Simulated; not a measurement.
A starting guess for AlNi:

```yaml
crystal:
  lattice:
    - [4.08708, 0.00000, 0.00000]
    - [0.00000, 4.08708, 0.00000]
    - [0.00000, 0.00000, 5.78000]
  atoms:
    - { symbol: Al, position: [0.00000, 0.50000, 0.00000] }
    - { symbol: Ni, position: [0.50000, 0.50000, 0.75000] }
    - { symbol: Al, position: [0.50000, 0.00000, 0.00000] }
    - { symbol: Al, position: [0.00000, 0.00000, 0.75000] }
    - { symbol: Ni, position: [0.00000, 0.50000, 0.50000] }
    - { symbol: Ni, position: [0.50000, 0.50000, 0.25000] }
    - { symbol: Ni, position: [0.50000, 0.00000, 0.50000] }
    - { symbol: Al, position: [0.00000, 0.00000, 0.25000] }
```

Spin-polarised; directions of the starting spins, atom by atom: 0 ↑ 0 0 ↑ ↑ ↑ 0.

Problem. What pressure and largest force component does DFT-PBEsol with PAW potentials find here?

Solution. 0.8 GPa and 2.99 eV/Å.

Problem. Cell and atoms are relaxed under the start's symmetry. What changes?

Solution. The volume grows by 0.8 % and the energy changes by -130 meV/atom; space group P4/mmm. Structure at the end of this first relaxation, on a coarse k-mesh:
```yaml
crystal:
  lattice:
    - [3.68255, 0.00000, 0.00000]
    - [0.00000, 3.68255, 0.00000]
    - [0.00000, 0.00000, 7.17378]
  atoms:
    - { symbol: Al, position: [0.00000, 0.50000, 0.00000] }
    - { symbol: Ni, position: [0.50000, 0.50000, 0.75555] }
    - { symbol: Al, position: [0.50000, 0.00000, 0.00000] }
    - { symbol: Al, position: [0.00000, 0.00000, 0.71400] }
    - { symbol: Ni, position: [0.00000, 0.50000, 0.50000] }
    - { symbol: Ni, position: [0.50000, 0.50000, 0.24445] }
    - { symbol: Ni, position: [0.50000, 0.00000, 0.50000] }
    - { symbol: Al, position: [0.00000, 0.00000, 0.28600] }
```

The start of the workflow was typed in or built on a structure type; neither database checked (COD, Materials Project) lists it. It is not the phase usual at ambient conditions (space group No. 221). Symmetry was held in the PBEsol relaxation; its stability against distortions is not shown here. The workflow began spin-polarised and lost its moments. The program gave a warning on the electronic state, which may not be the lowest.

Potentials: the earlier of the program's two PAW sets. The files were generated under PBE; for other functionals the program regenerates the frozen cores, and for LDA and PBEsol the local potential too.
